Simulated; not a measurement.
An input:

Input:
```yaml
crystal:
  lattice:
    - [-1.3769994266, 4.3537426454, 2.3559248996]
    - [1.3769994266, -4.3537426454, 2.3559248996]
    - [1.3769994266, 4.3537426454, -2.3559248996]
  atoms:
    - { symbol: Mg, position: [0.1654782368, 0.6654782368, 0.5] }
    - { symbol: Rh, position: [0.7407914605, 0.9948148882, 0.7459765723] }
    - { symbol: Rh, position: [0.2488383159, 0.9948148882, 0.2540234277] }
    - { symbol: Rh, position: [0.6782319869, 0.6782319869, 0.0] }
kpoints:
  mp_grid: { grid: [17, 17, 17] }
hamiltonian:
  xc: r2scan
  pseudopotentials: { kind: paw }
scf:
  occupations: { method: gaussian, width: 0.1 }
relax:
  f_tol: 0.01
  max_steps: 60
  cell: { stress_tol: 0.015 }
output: { eigenvalues: true }
```

Q: How many symmetry operations and irreducible k-points will the run report?

A: 4 operations, 729 of 4913 k-points.

Q: With a cutoff of 500 eV, how many plane waves at Γ?

A: 1423.

It took about 14 core-minutes (a rough figure) on shared server cores.

Space group Imm2. The workflow started from a Materials Project entry (that database holds measured and hypothetical structures alike); the Crystallography Open Database copy checked does not list it. With Mg and Rh taken as one species the cell has the higher symmetry P6_3/mmc, so it may be an ordered model of a mixed-site phase. Its standing as an ambient phase is unchecked. The cell was relaxed with r²SCAN under the symmetry of its start; its stability against distortions is not shown here. The run is not spin-polarised.

Potentials: the later of the program's two PAW sets.

The program is a plane-wave DFT code.
